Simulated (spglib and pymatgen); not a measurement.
MoPt2 structure problem

```
CELL_PARAMETERS angstrom
     -1.37875     1.98207     4.15648
      1.37875    -1.98207     4.15648
      1.37875     1.98207    -4.15648
ATOMIC_POSITIONS crystal
  Mo 0.00000 0.00000 0.00000
  Pt 0.66334 0.66334 0.00000
  Pt 0.33666 0.33666 0.00000
```

**Question.** Give the reciprocal lattice vectors (with 2π) and the volume of the Brillouin zone.

**Answer.** rows in 1/Å:
```
0.0000  1.5850  0.7558
2.2786  0.0000  0.7558
2.2786  1.5850  0.0000
```

Zone volume 5.459 Å⁻³.

**Question.** Reduce the Γ-centred 14×14×14 Monkhorst–Pack mesh by symmetry and time reversal: how many points are left?

**Answer.** 428 of 2744.

**Question.** Which high-symmetry points and path would a band plot use?

**Answer.** One answer among several that fit: the path of Hinuma et al. (seekpath, lattice type oI1): Γ–X, X–F_2, Σ_0–Γ, Γ–Y_0, U_0–X, Γ–R, R–W, W–S, S–Γ, Γ–T, T–W.

```csv
point,k1,k2,k3
Γ,0.0000,0.0000,0.0000
X,0.5000,0.5000,-0.5000
F_2,0.2775,0.7225,-0.2775
Σ_0,-0.2775,0.2775,0.2775
Y_0,0.3068,-0.3068,0.3068
U_0,0.6932,0.3068,-0.3068
R,0.0000,0.5000,0.0000
W,0.2500,0.2500,0.2500
S,0.5000,0.0000,0.0000
T,0.0000,0.0000,0.5000
```

Coordinates from mp-952 of the Materials Project (computed, not measured). Worked out with spglib and pymatgen to 0.01 Å.
